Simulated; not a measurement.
Problem. Bulk modulus by a P(V) fit from LDA minus that from r²SCAN (% of the latter), each on its own relaxed cell (plane waves, PAW; no spin–orbit coupling, no Hubbard U), over 13 phases of the class «oxides of main-group metals» (silicon and zinc counted in): what sign and size do you expect?

Solution. Mean 4 %, median 5 %, mean absolute 7 %; eight in ten lie between 0 and 10 %, and 92 % are above zero.

Some cases that may be named, with their rank among the 13 from the lowest: SiO2, P4_12_12 (Si on 4a, O on 8b) -19 % (rank 1); SnO2, rutile 0 % (rank 2); Mg2ZnO3, P-3m1 (Mg on 2d, Zn on 1a, O on 2d, O on 1b) 5 % (rank 6); MgZn2O3, P-3m1 (Mg on 1a, Zn on 2d, O on 2d, O on 1b) 6 % (rank 8); CaO, rock salt 10 % (rank 12); SrO, rock salt 11 % (rank 13).

The phases are those computed here (of each formula those with measured values and the lowest at some level), not a balanced benchmark, and neither functional is the truth. Pairs that end in unlike spin orders or unlike minima (c/a over 6 % apart, 30 % for weakly bound crystals), magnets with 4f shells, solids of gases and phases set aside for tests are left out.

Standing as an ambient phase not checked: Mg2ZnO3, P-3m1 (Mg on 2d, Zn on 1a, O on 2d, O on 1b); MgZn2O3, P-3m1 (Mg on 1a, Zn on 2d, O on 2d, O on 1b). Perhaps ordered models of mixed-site phases: Mg2ZnO3, P-3m1 (Mg on 2d, Zn on 1a, O on 2d, O on 1b); MgZn2O3, P-3m1 (Mg on 1a, Zn on 2d, O on 2d, O on 1b). All cells were relaxed under the symmetry of their starts (and spin orders); stability against distortions was not tested throughout. Scalar-relativistic: spin–orbit coupling is off unless named, which matters more the heavier the elements.

Potentials: the later of the program's two PAW sets.

The program is a plane-wave DFT code.
